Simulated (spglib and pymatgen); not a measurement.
An unreduced description of a crystal follows.

```yaml
crystal:
  lattice:
    - [6.54728, 0.27984, 1.50186]
    - [6.55916, -4.40276, 2.32257]
    - [4.02557, 4.25925, -3.29460]
  atoms:
    - { symbol: Ag, position: [0.54697, 0.35033, 0.63535] }
    - { symbol: Ag, position: [0.54697, 0.35033, 0.13535] }
    - { symbol: Ag, position: [0.04697, 0.35033, 0.63535] }
    - { symbol: Ag, position: [0.04697, 0.35033, 0.13535] }
    - { symbol: O, position: [0.54697, 0.10033, 0.13535] }
    - { symbol: O, position: [0.54697, 0.60033, 0.13535] }
```

### Question
What is the symmetry of this crystal? Give space group, standard cell and sites.

### Answer
Cubic, point group m-3m, Pearson symbol cP6; the primitive cell holds 6 atoms. Sites, in one of the equivalent choices of origin:

Space group Pn-3m, origin choice 1 (No. 224); a = b = c = 4.7540 Å, α = β = γ = 90.00°

| atom | site | symmetry | x | y | z |
|---|---|---|---|---|---|
| Ag | 4c | .-3m | 0.7500 | 0.7500 | 0.7500 |
| O | 2a | -43m | 0.0000 | 0.0000 | 0.0000 |

Coordinates from mp-353 of the Materials Project (computed, not measured). (spglib and pymatgen; tolerance 0.01 Å.)
